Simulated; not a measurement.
**Question.** Ga in space group Cmcm (No. 63; Ga on 8g) is relaxed with the unnamed program at the PBEsol level (PAW). What lattice parameters of the conventional cell result?

**Answer.** a = 7.654 Å, b = 4.569 Å, c = 4.544 Å.

**Question.** Give the free coordinates with the occupied sites.

**Answer.** In one choice of origin and axes:

| atom | site | symmetry | x | y | z |
|---|---|---|---|---|---|
| Ga | 8g | ..m | 0.1621 | 0.1726 | 0.2500 |

The first step of the workflow began from a Materials Project structure, measured or hypothetical; the Crystallography Open Database files this formula in space group No. 63, but the cells were not matched. It is not the phase usual at ambient conditions (space group No. 64). Symmetry was held in the PBEsol relaxation; its stability against distortions is not shown here. Axis ratios of metals converge slowly with the k-mesh, so a and c are less sure than the volume.

Potentials: the later of the program's two PAW sets.
